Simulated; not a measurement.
Fields on a plane of hypothetical WGe (rock salt)

```xyz
2
Lattice="0.0000 2.5608 2.5608 2.5608 0.0000 2.5608 2.5608 2.5608 0.0000" Properties=species:S:1:pos:R:3 pbc="T T T"
Ge     0.0000     0.0000     0.0000
W      2.5608     2.5608     2.5608
```

The slice is a {100} plane (indices of the conventional cell) through the point (0.000, 0.000, 0.000) (fractional), spanned by u = [100] and v = [0 1 -1] in vectors of this cell: u (3.62 Å) and v (3.62 Å, at 90° to u). It covers one period; positions are fractions (u, v).

Atoms on it: Ge at (0.00, 0.00); W at (0.50, 0.50).

The numbers are results of r2SCAN (plane waves to 500 eV, PAW, scalar-relativistic), not measurements. k mesh 16×16×16. Inside the PAW spheres the values are not all-electron values, and peaks at nuclei hang on which shells count as valence. Spin-orbit coupling is left out, though W is heavy. WGe is run without spin polarisation. WGe was placed on the rocksalt prototype; in this space group it isn't among the measured cells at hand, so it is a hypothetical phase, unless it forms under other conditions. WGe was relaxed with its symmetry unable to fall.

```
|xxxxx12445666554445566654421xxxx|
|xxxx0134556665444445666554310xxx|
|xxxx1244566654333334566654421xxx|
|xx01234556654322222345665543210x|
|01123455665432111112345665543211|
|22344556654321111111234566554432|
|44445566543222222222223456655444|
|44555665432223344433222345665554|
|55566654322345677765432234566655|
|66666543223578899988753223456666|
|66665432235789999999875322345666|
|666543222468999xxx99986422234566|
|6554321235899xxxxxxx998532123455|
|5543211236899xxxxxxx998632112345|
|544321124799xxxxxxxxx99742112344|
|444321124799xxxxxxxxx99742112344|
|544321124799xxxxxxxxx99742112344|
|5543211236899xxxxxxx998632112345|
|6554321235899xxxxxxx998532123455|
|666543222468999xxx99986422234566|
|66665432235789999999875322345666|
|66666543223578899988753223456666|
|55566654322345677765432234566655|
|44555665432223344433222345665554|
|44445566543222222222223456655444|
|22344556654321111111234566554432|
|01123455665432111112345665543211|
|xx01234556654322222345665543210x|
|xxxx1244566654333334566654421xxx|
|xxxx0134556665444445666554310xxx|
|xxxxx12445666554445566654421xxxx|
|xxxxx02445666655455666654420xxxx|
```
Scale: ten equal steps from 0.11 (start of '0') to 0.72 (end of '9'), in the order '0123456789'. Values: electron localisation function (ELF). The map has 32 points along u (one character each, u = 0 at the left) and 32 along v (v = 0 in the bottom row). Points within 0.5 Å of a nucleus are blanked (x), as the pseudised field means little there.

```tsv
v \ u	0.00	0.12	0.25	0.38	0.50	0.62	0.75	0.88
0.88	0.8	0.2	-0.3	-0.5	-0.6	-0.5	-0.3	0.2
0.75	-0.3	-0.3	-0.4	-0.2	0.0	-0.2	-0.4	-0.3
0.62	-0.6	-0.5	-0.2	0.5	0.7	0.5	-0.2	-0.5
0.50	-0.7	-0.6	0.0	0.7	0.6	0.7	0.0	-0.6
0.38	-0.6	-0.5	-0.2	0.5	0.7	0.5	-0.2	-0.5
0.25	-0.3	-0.3	-0.4	-0.2	0.0	-0.2	-0.4	-0.3
0.12	0.8	0.2	-0.3	-0.5	-0.6	-0.5	-0.3	0.2
0.00	1.8	0.8	-0.3	-0.6	-0.7	-0.6	-0.3	0.8
```

Values: log₁₀ of the valence density in e/Å³. The scale is logarithmic, as a density can span decades between atoms and voids.

| Property | Value |
|---|---|
| Density on the Ge–W line (2.56 Å) at its density minimum, 1.2 Å from Ge | 0.44 e/Å³ |
| ELF at that point | 0.5 |
| ELF maximum in the middle third of the Ge–W line | 0.50, 1.1 Å from Ge |
